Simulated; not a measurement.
## Na: what changed settings do

All trials start from this input:

```yaml
crystal:
  lattice:
    - [3.1966520447, -1.8565520294, 0.0]
    - [3.1966520447, 1.8565520294, 0.0]
    - [-2.1744518352, 0.0, 9.3648511597]
  atoms:
    - { symbol: Na, position: [0.0, 0.0, 0.0] }
    - { symbol: Na, position: [0.222415, 0.222415, 0.666676] }
    - { symbol: Na, position: [0.777585, 0.777585, 0.333324] }
basis:
  ecutwfc: 420
kpoints:
  mp_grid: { grid: [4, 4, 2] }
hamiltonian:
  xc: pbe
scf:
  occupations: { method: gaussian, width: 0.1 }
output:
  forces: true
  stress: true
  eigenvalues: true
```

Command:

```bash
dft run input.yaml --threads 1 --pin off --max-ram 1331MiB --backend cpu --events-out ev --progress --plain --runs-dir out
```

The run converges in 6 SCF iterations on 14 irreducible k-points: pressure 0.07 GPa, largest force 0.002 eV/Å, no gap.

These settings were drawn at random to show what each does; none of the numbers is a converged property of the crystal. Each trial's input is given as a difference from the reference's; energies are extrapolated to zero smearing where there is one, and pressure is positive in compression. Charged cells sit in a uniform background, and their pressures hang on that convention.

Trial 1:

```diff
 basis:
-  ecutwfc: 420
+  xc_grid: 1
 hamiltonian:
+  pseudopotentials: { kind: nc }
```

The run converges in 7 SCF iterations on 14 irreducible k-points: at 1197 eV, the cutoff that these potentials take when none is typed, pressure 0.09 GPa, no gap.

Trial 2 (origin moved):

```diff
 crystal:
   atoms:
-    - { symbol: Na, position: [0.0, 0.0, 0.0] }
-    - { symbol: Na, position: [0.222415, 0.222415, 0.666676] }
-    - { symbol: Na, position: [0.777585, 0.777585, 0.333324] }
+    - { symbol: Na, position: [0.172, 0.408, 0.722] }
+    - { symbol: Na, position: [0.394415, 0.630415, 1.388676] }
+    - { symbol: Na, position: [0.949585, 1.185585, 1.055324] }
 kpoints:
-  mp_grid: { grid: [4, 4, 2] }
+  mp_grid: { grid: [1, 1, 1] }
 hamiltonian:
-  xc: pbe
+  xc: revpbe
 scf:
-  occupations: { method: gaussian, width: 0.1 }
+  occupations: { method: fermi_dirac, width: "300 K" }
+relax:
+  adjacent_minimum: "off"
+  f_tol: 0.009
+  max_steps: 10
+  cell: {}
+accuracy: medium
```

The relaxation ends after 7 steps and 45 SCF iterations, 122 meV per atom in free energy under its start, at 28.76 Å³/atom: pressure 0.00 GPa, no gap.

Trial 3:

```diff
 crystal:
+  symmetry: { tolerance: 0.01 }
-basis:
-  ecutwfc: 420
+basis: {}
 kpoints:
-  mp_grid: { grid: [4, 4, 2] }
+  mp_grid: { grid: [2, 2, 1], shift: [0.56, 0.84, 0.74] }
```

The run converges in 6 SCF iterations on 4 irreducible k-points: energy 0.28 meV per atom above the reference, pressure 0.07 GPa, no gap. It warns that the mesh lowers the symmetry.

Trial 4:

```diff
 crystal:
   lattice:
-    - [3.1966520447, -1.8565520294, 0.0]
-    - [3.1966520447, 1.8565520294, 0.0]
-    - [-2.1744518352, 0.0, 9.3648511597]
+    - [2.9017671856, -1.685288759, 0.0]
+    - [2.9017671856, 1.685288759, 0.0]
+    - [-1.9738629334, 0.0, 8.5009620733]
 basis:
-  ecutwfc: 420
+  ecutwfc: 160
 kpoints:
-  mp_grid: { grid: [4, 4, 2] }
+  mp_grid: { grid: [6, 6, 2] }
 scf:
-  occupations: { method: gaussian, width: 0.1 }
+  occupations: { method: fermi_dirac, width: -0.1 }
+  max_iter: 57
```

The program refuses the input:

```text
Error: invalid value for `scf.occupations.width`: must be finite and ≥ 0; got -0.1 eV
```

Next try, with these keys changed back:

```diff
 scf:
-  occupations: { method: fermi_dirac, width: -0.1 }
+  occupations: { method: gaussian, width: 0.1 }
```

The run converges in 9 SCF iterations on 26 irreducible k-points: energy 12.87 eV per atom above the reference, pressure 2.86 GPa (unreliable at so low a cutoff), largest force 0.052 eV/Å (unreliable too), no gap. It warns that the cutoff lies under the recommended one, 420 eV for these potentials.

Trial 5 (origin moved):

```diff
 crystal:
   atoms:
-    - { symbol: Na, position: [0.0, 0.0, 0.0] }
-    - { symbol: Na, position: [0.222415, 0.222415, 0.666676] }
-    - { symbol: Na, position: [0.777585, 0.777585, 0.333324] }
+    - { symbol: Na, position: [0.141, 0.887, 0.114] }
+    - { symbol: Na, position: [0.363415, 1.109415, 0.780676] }
+    - { symbol: Na, position: [0.918585, 1.664585, 0.447324] }
 hamiltonian:
-  xc: pbe
+  xc: pbesol
```

The run converges in 7 SCF iterations on 14 irreducible k-points: pressure -0.07 GPa, largest force 0.002 eV/Å, no gap.

Trial 6 (strained):

```diff
 crystal:
   lattice:
-    - [3.1966520447, -1.8565520294, 0.0]
-    - [3.1966520447, 1.8565520294, 0.0]
-    - [-2.1744518352, 0.0, 9.3648511597]
+    - [3.1455960942, -1.8984547491, -0.0178352969]
+    - [3.1101688738, 1.8374553833, 0.014330418]
+    - [-2.1328067762, 0.1018721563, 9.2912120315]
 basis:
+  precision: f64
```

The run converges in 6 SCF iterations on 20 irreducible k-points: energy 0.84 meV per atom below the reference, pressure 0.26 GPa, largest force 0.012 eV/Å, no gap.

Trial 7:

```diff
 scf:
-  occupations: { method: gaussian, width: 0.1 }
+  occupations: { method: gaussian, width: 0.14 }
```

The run converges in 6 SCF iterations on 14 irreducible k-points: energy 0.21 meV per atom below the reference, pressure 0.07 GPa, largest force 0.002 eV/Å, no gap.

Trial 8:

```diff
-basis:
-  ecutwfc: 420
+basis: {}
 hamiltonian:
+  pseudopotentials: { kind: nc }
 scf:
+  convergence: { dr2_threshold: "1e-9 eV" }
```

The run converges in 8 SCF iterations on 14 irreducible k-points: at 1197 eV, the cutoff that these potentials take when none is typed, pressure 0.08 GPa, largest force 0.002 eV/Å, no gap. It warns that the SCF threshold is loose for the stress.

Trial 9:

```diff
 scf:
-  occupations: { method: gaussian, width: 0.1 }
+  occupations: { method: none }
+  n_extra_bands: 12
+  max_iter: 72
```

The program refuses the input:

```text
Error: YAML parse error: error: line 17 column 26: unknown occupation method `none` (expected fermi_dirac | gaussian | methfessel_paxton | cold | fixed | tetrahedron | tetrahedron_uncorrected | explicit)
```

Next try, with these keys changed back:

```diff
 scf:
-  occupations: { method: none }
+  occupations: { method: gaussian, width: 0.1 }
```

The run converges in 7 SCF iterations on 14 irreducible k-points: the reference's energy to 0.01 meV per atom, pressure 0.07 GPa, largest force 0.002 eV/Å, no gap.

Trial 10:

```diff
+total_charge: -0.1
 basis:
-  ecutwfc: 420
+  ecutwfc: "21 Ry"
 hamiltonian:
-  xc: pbe
+  xc: revpbe
 scf:
-  occupations: { method: gaussian, width: 0.1 }
+  occupations: { method: fermi_dirac, width: "0.02 Ry" }
+magnetization:
+  spin_polarized: true
+  initial_magnetization: 4.0
+  spin_locking: { lock_magnetization: hard }
```

The run converges in 12 SCF iterations on 14 irreducible k-points: pressure 2.26 GPa (with the neutralising background of the charged cell), largest force 0.004 eV/Å, no gap, cell moment 4.00 μB. It warns that the cutoff lies under the recommended one, 420 eV for these potentials; that the SCF threshold is loose for the stress. Forces of revPBE on these PAW sets can be off by 10 %.

Wall-clock times with 3 atoms in the input, where recorded: PBEsol single point, 2.9 s; PBE single point (8 runs), 1.4 to 9.6 s each; revPBE cell relaxation, 7.7 s; revPBE single point, 7.7 s. They ran on one thread (processor not recorded). Each time covers all that its run computed. The program was a development build.
